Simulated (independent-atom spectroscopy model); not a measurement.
**X-ray reflectivity of Hf / ZnSe / TiO₂ / MgO**

Simulated: specular X-ray reflectivity by Parratt recursion with Névot-Croce roughness and Henke factors; no beam divergence or background; θ is the grazing angle of incidence, not 2θ. Photon energy 8047.8 eV; layers from the top.

```tsv
layer	density (g/cm³)	thickness (nm)	roughness of its top (nm)
Hf	12.54	3.41	0.81
ZnSe	5.02	2.76	0.37
TiO₂	3.68	7.16	0.18
MgO	3.58	substrate	0.57
```

(θ (°), log₁₀ R): (0.100, -0.02), (0.150, -0.03), (0.200, -0.04), (0.250, -0.07), (0.300, -0.28), (0.350, -0.45), (0.400, -0.61), (0.450, -0.79), (0.500, -0.96), (0.550, -1.13), (0.600, -1.29), (0.650, -1.45), (0.700, -1.62), (0.750, -1.80), (0.800, -1.98), (0.850, -2.15), (0.900, -2.31), (0.950, -2.48), (1.000, -2.66), (1.050, -2.85), (1.100, -3.08), (1.150, -3.32), (1.200, -3.60), (1.250, -3.91), (1.300, -4.26), (1.350, -4.56), (1.400, -4.62), (1.450, -4.46), (1.500, -4.31), (1.550, -4.21), (1.600, -4.16), (1.650, -4.15), (1.700, -4.16), (1.750, -4.19), (1.800, -4.25), (1.850, -4.31), (1.900, -4.40), (1.950, -4.50), (2.000, -4.62), (2.050, -4.76)

The reflectivity stays below one half from 0.35° on. Away from its ends the grid shows 1 minimum deeper than 0.02 in log₁₀ R, and log₁₀ R is -4.8 at 2.05°.
